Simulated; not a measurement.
Here is the system:

NaCl (CsCl type, Pm-3m), a = b = c = 3.447 Å, α = β = γ = 90.00°.

This is the PBEsol-relaxed structure.

### Question
All from DFT-PBEsol with PAW potentials, unless another level is named. What is the static dielectric constant ε0 (ions relaxed, cell fixed)?

### Answer
15.3.

### Question
Give the Born charges (a third of the trace).

### Answer
Na +1.18, Cl -1.18 e.

### Question
Predict the electronic dielectric constant ε∞ (DFPT).

### Answer
2.79.

This is a known high-pressure phase of the composition, computed here at zero pressure and temperature. The PBEsol relaxation kept the symmetry of its start. At this level the phase is dynamically unstable (imaginary phonons).

Potentials: the earlier of the program's two PAW sets. The files were generated under PBE; for other functionals the program regenerates the frozen cores, and for LDA and PBEsol the local potential too.
